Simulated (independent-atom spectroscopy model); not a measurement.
## SmBPd₃: ion backscattering

Material: SmBPd₃, density 11.112 g/cm³ (from a cell in the Crystallography Open Database). Simulated ion backscattering from a thin film (Rutherford cross sections with L'Ecuyer screening, mean atomic weights, no energy loss or resonances); ideal resolution, and atoms about as light as the ion give no peak.

Conditions: 1.5 MeV ⁴He ions, scattering angle 170°.

```csv
energy (keV),assignment,relative intensity,kinematic factor,cross section (b/sr)
320,B,0.30,0.2136,0.0437
1292,Pd,100.0,0.8612,4.88
1350,Sm,60.3,0.8997,8.83
```

Task: How do the shares of the listed intensity compare with the atomic fractions?

Result: Pd: 62.3 % of the intensity, 60.0 % of the atoms; Sm: 37.6 % of the intensity, 20.0 % of the atoms; B: 0.2 % of the intensity, 20.0 % of the atoms. The Rutherford cross section grows roughly as Z².
